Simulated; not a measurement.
Two-dimensional C₂H, first-principles data

C₂H:
```xyz
6
Lattice="2.5308 0.0000 0.0000 -1.2654 2.1917 0.0000 0.0000 0.0000 36.0000" Properties=species:S:1:pos:R:3 pbc="T T F"
C      1.2654     0.7306    16.7338
C      0.0000     0.0000    17.2204
C      0.0000     0.0000    18.7796
C      0.0000     1.4612    19.2662
H      1.2654     0.7306    15.6251
H      0.0000     1.4612    20.3749
```
The layer is periodic in x and y and isolated along z.

Method: PBE (plane waves, PAW). Lattice and atoms are relaxed at this level; other levels are named.

Structure:

| Quantity | Value |
|---|---|
| In-plane lattice | a = 2.531 Å |
| Distance between the outermost nuclei | 4.75 Å |

Electronic structure:

| Property | Result |
|---|---|
| Band gap | 3.04 eV (direct) |
| Valence-band maximum | at Γ |
| Conduction-band minimum | at Γ |
| Ionisation potential (Kohn–Sham) | 4.11 eV |
| Electron affinity (Kohn–Sham) | 1.08 eV |
| Electron effective mass, in the valley at Γ | 1.0 mₑ |
| Hole effective mass, in the valley at Γ | band 1: 0.77 mₑ; band 2: 0.27 mₑ |

Space group P-3m1 (diamond (111) sheet of 2 bilayers). The layer was typed in or built on a layer type; whether it exists free-standing was not checked. The cell was relaxed with PBE under the symmetry of its start; whether a distortion lowers the energy is not shown.

Potentials: the later of the program's two PAW sets.
